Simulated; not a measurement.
**ReF, one geometry under several settings**

The cell: ReF in a generated model structure, strained or displaced out of its symmetry, 2 atoms, 19.39 Å³ an atom.

```xyz
2
Lattice="3.2636 -0.0184 0.0824 -1.6478 2.8179 -0.1078 0.1121 -0.1048 4.2358" Properties=species:S:1:pos:R:3 pbc="T T T"
Re   -0.8976    1.7152    3.4011
F    -0.8650    3.6056    3.2448
```

DFT with all electrons, LAPW (development build of 0.2); PBE, scalar-relativistic, point nuclei, basis target 0.25 meV an atom. Sampling: 3×3×2 (shift 0.0, 0.0, 0.5) k-points, Fermi–Dirac smearing of 0.15 eV. No spin polarisation. This is a sparse mesh, and the values belong to it. Sphere radii are typed in some runs and not in others. Atoms are numbered as listed.

Problem. Predict forces, stress and pressure.

Solution. 
Forces (eV/Å): Re1 (1.231, 0.235, 2.310); F2 (-1.231, -0.235, -2.310).

Stress tensor (GPa, compression positive), pressure 26.28 GPa:
```
45.82  9.03  1.49
 9.03 38.52 -0.54
 1.49 -0.54 -5.48
```

Problem. The same cell and mesh with Dirac core shells (Re 2p 3d 3p) and a basis target of 0.025 meV: how does the result move from the first run?

Solution. The pressure goes from 26.28 to 26.33 GPa (+0.046), and the forces change by 0.002 eV/Å (r.m.s. over the atoms).

Time and hardware: of two timed runs behind this (PBE single point; inputs of 2 atoms), the shorter took 18 s of wall time and the longer 61 s, on one thread (processor not recorded). Launch command: `dft run in.yaml --backend cpu --pin off --plain --threads 1 --events-out e.ndjson --runs-dir o`. The hosts were shared with other jobs.
